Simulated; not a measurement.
A relaxed structure of Y$_{3}$Ge. Space group P6₃/mmc (No. 194), AFLOW prototype AB3_hP8_194_c_bf (D0_18, as in Na3As). Method: r2SCAN (plane waves to 500 eV, PAW, scalar-relativistic).

```xyz
8
Lattice="5.1319 0.0000 0.0000 -2.5659 4.4443 0.0000 0.0000 0.0000 9.4373" Properties=species:S:1:pos:R:3 pbc="T T T"
Y      0.0000     0.0000     2.3593
Y      0.0000     0.0000     7.0780
Y      0.0000     2.9629     8.7264
Y      2.5659     1.4814     4.0078
Y      2.5659     1.4814     0.7109
Y      0.0000     2.9629     5.4295
Ge     0.0000     2.9629     2.3593
Ge     2.5659     1.4814     7.0780
```

| Property | Value |
|---|---|
| Volume per atom | 26.91 Å³ |
| Band gap | zero (metallic) |
| Density of states at the Fermi level | about 1.4 states/eV/atom (0.05 eV Fermi–Dirac broadening, 11×11×5 k-mesh) |
| Shortest distances | Ge–Y 2.96 Å; Y–Y 3.29 Å |
| k-mesh | 11×11×5 |

The calculation was run without spin polarisation, so magnetic order was not tested.

The run could not lose the symmetry of its start.

The first start was generated by placing the elements on the sites of a structure type. Materials Project lists a structure of Y3Ge in the same space group, P6₃/mmc (No. 194); the sites were not compared with it, nor with measured phases.
